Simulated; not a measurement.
# MoIr3 under compression: one row to predict

The cell was reached from a generator's guess, though it ends in a space group that the part of the Crystallography Open Database at hand lists for this formula.

Level of theory: DFT PBE, scalar-relativistic, plane waves, PAW. The final run on the 8-atom cell used 420 eV, a Γ-centred 6×6×8 mesh, 0.10 eV smearing and no spin polarisation.

```cif
data_structure
_symmetry_space_group_name_H-M 'P6_3/mmc'
_symmetry_Int_Tables_number 194
_cell_length_a 5.5371
_cell_length_b 5.5371
_cell_length_c 4.4124
_cell_angle_alpha 90.000
_cell_angle_beta 90.000
_cell_angle_gamma 120.000
_cell_volume 117.16
loop_
_atom_site_label
_atom_site_type_symbol
_atom_site_symmetry_multiplicity
_atom_site_Wyckoff_symbol
_atom_site_fract_x
_atom_site_fract_y
_atom_site_fract_z
_atom_site_occupancy
Mo1 Mo 2 c 0.66667 0.33333 0.75000 1
Ir1 Ir 6 h 0.83368 0.66735 0.25000 1
```

The cell was set to several volumes, with shape and atoms relaxed at each where symmetry leaves them free. Pressure is positive in compression, and energies count from the lowest row. No row has a gap on its mesh.

```
row  V (Å³/atom)  P (GPa)  ΔE (meV/atom)
  1       12.888    58.78          284.5
  2       13.327    40.01          149.8
  3       13.766        ?              ?
  4       14.206    11.05           14.6
  5       14.645    -0.02            0.0
  6       15.084    -9.29           13.2
  7       15.524   -17.04           49.7
  8       16.109   -25.39          128.0
```

Question: Find B = −V·ΔP/ΔV from rows 4 and 6 and from rows 1 and 2, and from the two its slope B′ and its value B0 at zero pressure.

Answer: Rows 4 and 6 give −(14.206 + 15.084)/2 × (-9.29 − (11.05))/(15.084 − 14.206) = 339.3 GPa at a mean pressure of 0.88 GPa. Rows 1 and 2 give −(12.888 + 13.327)/2 × (40.01 − (58.78))/(13.327 − 12.888) = 560.4 GPa at a mean pressure of 49.39 GPa. So B′ = (560.4 − 339.3)/(49.39 − (0.88)) = 4.56 and B0 = 339.3 − 4.56 × (0.88) = 335.3 GPa. A third-order Birch–Murnaghan fit to all the energies gives B0 = 337.0 GPa and B′ = 4.9.

Question: Estimate the pressure and energy of row 3.

Answer: From row 5, V0 = 14.645 × (1 + (-0.02)/335.3) = 14.644 Å³/atom. Murnaghan's form P = (B0/B′)·[(V0/V)^B′ − 1] gives (335.3/4.56) × [(14.644/13.766)^4.56 − 1] = 23.95 GPa; the computed pressure is 24.26 GPa, so the estimate is off by -0.31 GPa. The work of compression from row 4, with the mean of the two pressures, gives ΔE = 14.6 + (23.95 + 11.05)/2 × (14.206 − 13.766)/160.2 × 1000 = 62.7 meV/atom (1 eV/Å³ = 160.2 GPa); the computed value is 62.4 meV/atom.

Spin–orbit coupling, which can matter for Ir, is left out. All volumes keep the k mesh of the relaxed cell. A later test with randomly moved atoms came back to the same energy, though modes that don't fit the test's cell weren't probed.

Wall-clock times with 8 atoms in the input, where recorded: PBE cell relaxation (2 runs), 23 to 50 s each; PBE fixed-volume relaxation (7 runs), 39 to 49 s each. They ran on one thread of Intel Xeon Platinum 8488C (Sapphire Rapids). Launch command: `dft run input.yaml --threads 1 --pin off --max-ram 2560MiB --backend cpu --events-out ev --progress --plain --runs-dir out`. Each time covers all that its run computed. The hosts were shared with other jobs. The program was a development build.
